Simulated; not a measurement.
SrAgSF:
```
SrAgSF
1.0
    3.98251     0.00000     0.00000
    0.00000     3.98251     0.00000
    0.00000     0.00000     8.76814
Sr Ag S F
2 2 2 2
Direct
  0.00000   0.50000   0.84240
  0.50000   0.00000   0.15760
  0.50000   0.50000   0.50000
  0.00000   0.00000   0.50000
  0.00000   0.50000   0.30645
  0.50000   0.00000   0.69355
  0.50000   0.50000   0.00000
  0.00000   0.00000   0.00000
```

x, y and z are the axes in which the lattice vectors are written.

Task: Give the high-frequency dielectric tensor and the Born effective charge tensors of the independent atoms from DFPT, LDA in a plane-wave PAW code.

Result: 
ε∞:
```
5.92  0.00  0.00
0.00  5.92  0.00
0.00  0.00  4.55
```
Z* of atom 1 (Sr), rows: field, columns: displacement, in e:
```
2.68  0.00  0.00
0.00  2.68  0.00
0.00  0.00  3.22
```
Z* of atom 3 (Ag), rows: field, columns: displacement, in e:
```
1.13  0.00  0.00
0.00  1.13  0.00
0.00  0.00  0.48
```
Z* of atom 5 (S), rows: field, columns: displacement, in e:
```
-2.42   0.00   0.00
 0.00  -2.42   0.00
 0.00   0.00  -1.42
```
Z* of atom 7 (F), rows: field, columns: displacement, in e:
```
-1.39   0.00   0.00
 0.00  -1.39   0.00
 0.00   0.00  -2.29
```

Space group P4/nmm. The workflow started from a Materials Project entry (that database holds measured and hypothetical structures alike); the Crystallography Open Database copy checked does not list it. Its standing as an ambient phase is unchecked. The cell was relaxed with LDA under the symmetry of its start; phonons on a q-mesh show no instability. No spin polarisation was allowed. Scalar-relativistic: spin–orbit coupling is off unless named, which matters more the heavier the elements.

Potentials: the later of the program's two PAW sets.
